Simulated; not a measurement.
**YHg: stiffness from a series of strains**

```
CELL_PARAMETERS angstrom
3.68200 0.00000 0.00000
0.00000 3.68200 0.00000
0.00000 0.00000 3.68200
ATOMIC_POSITIONS crystal
Y 0.50000 0.50000 0.50000
Hg 0.00000 0.00000 0.00000
```

Atom numbers follow the list: Y1, Hg2.

The conventional cell has a = 3.682 Å, b = 3.682 Å, c = 3.682 Å, α = 90.00°, β = 90.00°, γ = 90.00°. Around Y (atom 1) lie 8 Hg at 3.19 Å. Around Hg (atom 2) lie 8 Y at 3.19 Å.

The cell comes from COD entry 1523310, which wasn't checked; take it as a given geometry.

Spin polarisation is left out, and whether a magnetic state lies lower isn't shown here.

No spin–orbit coupling, which matters for the heavy atoms here.

All numbers below come from an electronic-structure code, DFT, LDA, all-electron LAPW, scalar-relativistic.

Numerical set-up: a Γ-centred 11×11×11 k mesh, Fermi–Dirac smearing of 0.08 eV, basis error target 0.25 meV/atom, no spin polarisation.

The strain is applied along the Cartesian axes of the cell as listed (the other components stay zero). Fractional coordinates are held (clamped ions).

σ is the change of stress from the unstrained cell, whose pressure is -3.48 GPa (positive in compression); in σ tension is positive, so slopes are stress–strain coefficients at that pressure. In a metal the k mesh adds noise.

Only quantities that a quadratic follows smoothly over the whole series are listed; rougher ones are left out.

| εzz | σzz (GPa) | σxx (GPa) |
| --- | --- | --- |
| -0.0200 | -1.81 | -1.15 |
| -0.0100 | -0.88 | -0.56 |
| 0.0000 | 0.00 | 0.00 |
| 0.0200 | 1.64 | 1.03 |

(1) Fit the series and read off the stiffness at zero strain.

(2) One run, at εzz = 0.0100, is withheld. Predict its row.

Answers

(1) Least-squares fits y = p0 + p1 x + p2 x² to the rows give σzz (GPa): p1 = 86.2, p2 = -220; σxx (GPa): p1 = 54.5, p2 = -150. So C11 = 86 GPa and C12 = 54 GPa, which gives B = (C11 + 2 C12)/3 = 65 GPa.

(2) The fits give 0.84, 0.53; the run gave 0.84, 0.53.

Cost: 5 timed runs behind this (inputs of 2 atoms) needed 31 to 48 s of wall time each (median 47 s), on one thread of Intel Xeon Platinum 8488C (Sapphire Rapids). Launch command: `dft run input.yaml --threads 1 --pin off --max-ram 3072MiB --backend cpu --events-out ev --progress --plain --runs-dir out`. The hosts were shared with other jobs. The program was a development build.
